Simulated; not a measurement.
How far is this In₂Ge₂O₃ from the hull?

Computed with DFT PBE, scalar-relativistic, plane waves, PAW. All cells share a 420 eV cutoff and Γ-centred k meshes spaced about 0.3 Å⁻¹ or finer (0.25 for metals, 2π included). No spin polarisation.

Formation energies are uncorrected and refer to the elements' standard structures at the same level (O₂ as a molecule).

All energies are static (0 K, no zero-point motion).

The competitors are the elements and 7 reference phases of this chemical system (from databases or known types: GeO2, In2Ge2O7, In2O, In2O3, In3Ge, InO, InO2), relaxed at the same level; other known phases may be missing.

The candidate was reached from: a cell proposed by chemical analogy.

```xyz
14
Lattice="-4.3350 4.3350 4.3350 4.3350 -4.3350 4.3350 4.3350 4.3350 -4.3350" Properties=species:S:1:pos:R:3 pbc="T T T"
In    4.5012   -0.1662    0.1662
In    0.1662    4.5012   -0.1662
In    4.1688    4.1688    4.1688
In   -0.1662    0.1662    4.5012
Ge    1.6204    1.6204    1.6204
Ge    1.6204   -1.6204    2.7146
Ge    2.7146    1.6204   -1.6204
Ge   -1.6204    2.7146    1.6204
O     2.1675    0.7092    0.0000
O     0.7092    0.0000    2.1675
O     0.0000    2.1675    0.7092
O     4.3350    2.1675   -0.7092
O     2.1675   -0.7092    4.3350
O    -0.7092    4.3350    2.1675
```

Question: Into what would it decompose?

Answer: Its formation energy is -0.955 eV/atom. The lowest competing mixture at this composition is this:

```tsv
phase	space group	source	share of atoms	ΔE_f (eV/atom)
Ge	-	element	0.2857	-0.0032
In2O3	Ia-3 (No. 206)	Materials Project	0.7143	-1.556
```

The lowest database cell of Ge (-0.0032) lies slightly below the reference, hence the non-zero entry.

The mixture lies at -1.112 eV/atom, and the candidate lies 157 meV/atom above it. The candidate matches no cell in the subsets of the Crystallography Open Database and the Materials Project at hand. It is metastable at best. Phonons aren't part of this comparison.
